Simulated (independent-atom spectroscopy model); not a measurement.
**X-ray reflectivity of Al₂O₃ / V / Si**

Simulated: specular X-ray reflectivity by Parratt recursion with Névot-Croce roughness and Henke factors; no beam divergence or background; θ is the grazing angle of incidence, not 2θ. Photon energy 8047.8 eV; layers from the top.

```
layer  density (g/cm³)  thickness (nm)  roughness of its top (nm)
Al₂O₃             3.36            4.98                       0.76
    V              5.9            11.5                       0.33
   Si             2.33       substrate                       0.62
```

```tsv
θ (°)	log₁₀ R
0.1	-0.01
0.15	-0.01
0.2	-0.03
0.25	-0.06
0.3	-0.16
0.35	-0.44
0.4	-1.21
0.45	-3.44
0.5	-2.29
0.55	-2.50
0.6	-3.20
0.65	-2.69
0.7	-2.45
0.75	-2.56
0.8	-3.00
0.85	-3.73
0.9	-3.28
0.95	-2.98
1	-3.00
1.05	-3.24
1.1	-3.79
1.15	-4.88
1.2	-4.45
1.25	-4.15
1.3	-4.20
1.35	-4.39
1.4	-4.51
1.45	-4.54
1.5	-4.71
1.55	-5.21
1.6	-5.71
1.65	-4.98
1.7	-4.66
1.75	-4.59
1.8	-4.71
1.85	-5.01
1.9	-5.47
1.95	-5.71
2	-5.49
2.05	-5.35
2.1	-5.36
2.15	-5.48
2.2	-5.69
2.25	-6.00
2.3	-6.32
2.35	-6.32
2.4	-6.09
2.45	-5.94
2.5	-5.90
2.55	-5.97
2.6	-6.12
2.65	-6.33
2.7	-6.46
2.75	-6.46
2.8	-6.41
2.85	-6.40
2.9	-6.45
2.95	-6.56
3	-6.70
3.05	-6.83
```

The reflectivity stays below one half from 0.35° on. Away from its ends the grid shows 8 minima deeper than 0.02 in log₁₀ R, and log₁₀ R is -6.8 at 3.05°.
